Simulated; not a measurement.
ZrBr2, a known structure type with other elements, at an estimated volume

```xyz
6
Lattice="0.0000 0.0000 5.7062 5.7329 0.0000 0.0000 2.8665 5.3556 -2.8531" Properties=species:S:1:pos:R:3 pbc="T T T"
Br    1.2280    1.2319    0.0000
Br    7.3714    4.1237    2.8531
Br    4.0945    4.1237    0.0000
Br    4.5049    1.2319    2.8531
Zr    0.0000    0.0000    1.4265
Zr    0.0000    0.0000    4.2796
```

Single point with PBE, no spin polarisation. Cutoff 420 eV, PAW datasets, 7×7×7 Γ-centred k mesh, fermi-dirac filling (width 0.1 eV).

Charges: Bader charges in e: Zr +1.26, Br -0.63. In the mean Zr gives up most and Br takes most.
Forces: The largest is on Br2 (and as large on other atoms): 9.59 eV/Å, components (-6.79, -6.77, 0.00). It makes 141° with the line to a nearest neighbour, Zr5 at 2.25 Å, pointing away from it.
Electronic structure: It is a metal, with about 4.3 states/eV a cell as the mean within 0.25 eV of the Fermi level, mostly Zr d (84 %).
Formation energy: 0.51 eV an atom against the elements' usual phases (free molecules for gases, crystals otherwise, with no correction for O₂ or N₂), so at this geometry it isn't bound against them. Relaxing would lower it.
Stress: The pressure is 36.9 GPa (compression positive), so with the atoms held at these fractions the cell would first expand; the forces are large, so a full relaxation may end otherwise. The principal stresses 30.9, 31.2, 48.4 GPa differ, so its shape would change too.

Origin: a known structure type with other elements, at an estimated volume, so it need not be a known compound. Caveats: many states at the Fermi level without spin polarisation, so a magnetic state may lie lower; atoms or cell far from equilibrium.

The run behind this (6 atoms in its input) took 61 s of wall time on one thread (processor not recorded). The program was a development build.
